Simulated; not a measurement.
## Relaxing VSb in the zincblende type

First guess:

```yaml
crystal:
  lattice:
    - [0.00000, 3.09682, 3.09682]
    - [3.09682, 0.00000, 3.09682]
    - [3.09682, 3.09682, 0.00000]
  atoms:
    - { symbol: V, position: [0.00000, 0.00000, 0.00000] }
    - { symbol: Sb, position: [0.25000, 0.25000, 0.25000] }
```

Computed with DFT, PBE, PAW with the program's default frozen-core files, scalar-relativistic.

Cell and atoms relax within the symmetry of the start on a 10×10×10 k mesh with 0.05 eV Fermi–Dirac smearing, from parallel moments.

The start is built from a prototype, known or not as a phase of this compound; the cutoff is 420 eV.

No spin–orbit coupling, which matters for the heavy atoms here.

The magnetic state is the one reached from parallel moments; other orders may lie lower.

Q: What is the pressure of the first guess?

A: -0.37 GPa.

Q: What does it relax to?

A: a = 6.179 Å, b = 6.179 Å, c = 6.179 Å, α = 90.00°, β = 90.00°, γ = 90.00° (conventional cell), 29.49 Å³ per atom:
```
CELL_PARAMETERS angstrom
0.00000 3.08937 3.08937
3.08937 0.00000 3.08937
3.08937 3.08937 0.00000
ATOMIC_POSITIONS crystal
V 0.00000 0.00000 0.00000
Sb 0.25000 0.25000 0.25000
```

Q: How much energy does the relaxation release?

A: 0 meV/atom.

Q: What moment does the relaxed primitive cell (2 atoms) carry?

A: 2.00 μB.

The run behind this (2 atoms in its input) took 69 s on one thread (processor not recorded). The program was a development build.
